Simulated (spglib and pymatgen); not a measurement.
**VS₂ structure problem**

An unreduced description of a crystal follows.

```cif
data_S4V2
_chemical_formula_sum 'S4 V2'
_space_group_name_H-M_alt 'P 1'
_space_group_IT_number 1
_cell_length_a 13.02778
_cell_length_b 3.18782
_cell_length_c 3.18781
_cell_angle_alpha 120.000
_cell_angle_beta 75.836
_cell_angle_gamma 97.028
loop_
_space_group_symop_operation_xyz
  'x, y, z'
loop_
_atom_site_label
_atom_site_type_symbol
_atom_site_fract_x
_atom_site_fract_y
_atom_site_fract_z
_atom_site_occupancy
S1 S 0.11373 0.82811 0.24706 1
S2 S 0.61373 0.16145 0.41373 1
S3 S 0.87927 0.82811 0.48152 1
S4 S 0.37927 0.16145 0.64819 1
V1 V 0.99650 0.16145 0.03096 1
V2 V 0.49650 0.82811 0.86429 1
```

**Question.** Find the space group, the conventional cell and the occupied Wyckoff positions.

**Answer.** Hexagonal, point group 6/mmm, Pearson symbol hP6; the primitive cell holds 6 atoms. Sites, in one of the equivalent choices of origin:

Space group P6₃/mmc (No. 194); a = 3.1878 Å, b = 3.1878 Å, c = 12.6317 Å, α = 90.00°, β = 90.00°, γ = 120.00°

| atom | site | symmetry | x | y | z |
|---|---|---|---|---|---|
| V | 2c | -6m2 | 0.3333 | 0.6667 | 0.2500 |
| S | 4f | 3m. | 0.6667 | 0.3333 | 0.1328 |

Structure: Materials Project mp-1013525, relaxed with DFT. Worked out with spglib and pymatgen to 0.01 Å.
